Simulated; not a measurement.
Which oxides hold their oxygen?

Screening note. At an interface, oxygen moves towards the element that binds it most strongly. Formation energy per oxygen atom ranks the binary oxides, and the reference for it cancels in every difference.

The reference row is β-Ga2O3. Reaction per O atom: the row's oxide plus the reference's other element gives the reference oxide plus the row's element.

Data:

Methods, by column (unnamed code with an older set of its potentials): ΔH_f: r²SCAN, 0 K, against the elements in the same set-up, no fitted corrections; the partner's electronegativity: pymatgen's element table.

The figures follow from the printed values by these rules: energy per O = ΔH_f × atoms per O; reaction energy = reference − row (positive: the row is not reduced).

```tsv
crystal	ΔH_f (eV/atom)	atoms per O	electronegativity of the partner (Pauling)	energy per O (eV)	reaction energy (eV)
α-quartz SiO2	−2.991	1.500	1.90	−4.487	1.05
β-Ga2O3, reference	−2.060	1.667	1.81	−3.434	0.00
Ti2O (anti-CdI2 type)	−1.963	3.000	1.54	−5.889	2.46
GeO2 (rutile)	−1.783	1.500	2.01	−2.675	−0.76
```

Whether these are the forms stable at ambient conditions was not checked: Ti2O (anti-CdI2 type). Spin–orbit coupling is left out unless named. No other phase of the formula is at hand at the same level beside Ti2O (anti-CdI2 type). ΔH_f counts from the lowest computed solid of each element, oxygen or nitrogen as a molecular crystal: Ga (Cmce), Ge (Fd-3m), O (C2/m, antiferromagnetic), Si (Fd-3m), Ti (P6/mmm, the ω phase, not the hcp form usual at ambient conditions).

Worked example:

For Ti2O (anti-CdI2 type), step by step:

energy per O: −1.963 × 3.000 = −5.889 eV; reaction energy: (−3.434) − (−5.889) = 2.46 eV.

Result:

In order of reaction energy, most stable first: Ti2O (anti-CdI2 type) (2.46 ± 0.12), α-quartz SiO2 (1.05 ± 0.065), β-Ga2O3 (0.00 ± 0.071), GeO2 (−0.76 ± 0.065). The ± follows from allowances picked for this note (ΔH_f 0.04 eV/atom, 0.025 eV on the figure itself), carried to first order and added in quadrature, each row's own inputs moving alone; ≈ joins neighbours closer than their two ± added in quadrature. On this figure 2 of 3 candidates do clearly better than the reference.

Not reduced by the reference's element: α-quartz SiO2, Ti2O (anti-CdI2 type) (the elements of such rows can in turn scavenge oxygen from β-Ga2O3). Reduced: GeO2.

Caveats:

Lower oxides of the row's element, ternary and intermetallic products and entropy are ignored and can undo a positive result. Uncorrected formation energies carry the functional's error for the molecule, which cancels in the reaction energy. Phases over 50 meV/atom above the lowest one at hand were not drawn (by r²SCAN where it compared them, else by the largest value; a layered or molecular lowest phase counts only with a dispersion term); other phases could lie lower still. Values belong to the structures named, which need not be the stable ones; other polymorphs differ. Rows were sampled with a lean to familiar crystals, related or not, whatever their agreement with measurement; tables with many equal figures were not kept. Limits of the draw: ΔH_f under −0.1 eV/atom; for ΔH_f, runs without a dispersion term and no Mn. As a rule kept out of such tables: 4f compounds, open-shell compounds run without a Hubbard term, cells found unstable in the tests at hand, cells close to a higher symmetry, and runs set to a pressure or over 12 % in volume from the crystal's fullest run.
